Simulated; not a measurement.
MgTiNO:
```
MgTiNO
1.0
    2.95139     0.00000     0.00000
    0.00000     2.95139     0.00000
    0.00000     0.00000     8.61527
Ti N Mg O
2 2 2 2
Direct
  0.50000   0.00000   0.88460
  0.00000   0.50000   0.11540
  0.00000   0.50000   0.87374
  0.50000   0.00000   0.12626
  0.50000   0.00000   0.37635
  0.00000   0.50000   0.62365
  0.00000   0.50000   0.37717
  0.50000   0.00000   0.62283
```

Relaxed with plane-wave PAW PBEsol. Indices refer to the conventional cell of P4/nmm, a = b = 2.951 Å, c = 8.615 Å, α = β = γ = 90.00°.

**Question.** Simulate the powder diffraction pattern (Ag Kα, λ = 0.560885 Å; lines above 1 %) up to 2θ = 30°.

**Answer.** Simulated powder pattern, Ag Kα, λ = 0.560885 Å (kinematic, ideal powder, no thermal factors, no anomalous dispersion; the 30 strongest lines at most, above 1 %, up to 2θ = 30°):

```
2θ (°)  d (Å)  I/Imax (%)    hkl
------  -----  ----------  -----
3.73    8.615          38  (001)
7.47    4.308         1.4  (002)
11.53   2.792          10  (101)
13.23   2.435          56  (102)
14.96   2.154          54  (004)
15.45   2.087         100  (110)
15.66   2.058         9.7  (103)
15.90   2.028         3.6  (111)
18.55   1.740         1.5  (104)
21.57   1.499          64  (114)
21.91   1.476          31  (200)
22.23   1.455         1.2  (201)
24.37   1.329         1.6  (115)
24.83   1.305         1.7  (211)
25.09   1.291         8.9  (106)
25.68   1.262          18  (212)
26.64   1.217          30  (204)
27.05   1.199         2.9  (213)
28.59   1.136         1.8  (107)
```

The start of the workflow was typed in or built on a structure type; neither database checked (COD, Materials Project) lists it. Its standing as an ambient phase is unchecked. Symmetry was held in the PBEsol relaxation; its stability against distortions is not shown here. The workflow began spin-polarised and lost its moments.

Potentials: the earlier of the program's two PAW sets. The files were generated under PBE; for other functionals the program regenerates the frozen cores, and for LDA and PBEsol the local potential too.
